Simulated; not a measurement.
Tl2SnS3 in space group C2/m (No. 12; Pearson symbol mS24) at seven volumes, DFT-LDA with PAW potentials, shape and atoms relaxed at each. The monoclinic angle closes towards a right angle as the cell expands, and from 26.001 Å³/atom on it stays close to one, so the rows span two structural regimes. One row is withheld.

```
V (Å³/atom)  P (GPa)
-----------  -------
22.971          3.71
23.729          2.22
24.486          0.99
25.243          0.00
26.001         -0.85
26.758         -1.51
27.515             ?
```

**Question.** Fit the shown pressures and predict the withheld one.

**Answer.** P = (3/2)B₀(x^(7/2) − x^(5/2))[1 + (3/4)(B′ − 4)(x − 1)] with x = (V₀/V)^(2/3). Least squares on the six rows gives V₀ = 25.234 Å³/atom, B₀ = 30.4 GPa, B′ = 5.57. These describe one smooth curve drawn through both regimes, not the stiffness of either alone. At V = 27.515, x = 0.9439 and P = -2.07 GPa. The run itself gave -1.92 GPa.

The first step of the workflow began from a Materials Project structure, measured or hypothetical; the Crystallography Open Database files this formula in space group No. 12, but the cells were not matched. Its standing as an ambient phase is unchecked. The cell was relaxed with LDA under the symmetry of its start; whether a distortion lowers the energy is not shown. No dispersion correction was added. Scalar-relativistic: spin–orbit coupling is off unless named, which matters more the heavier the elements.

Potentials: the later of the program's two PAW sets.
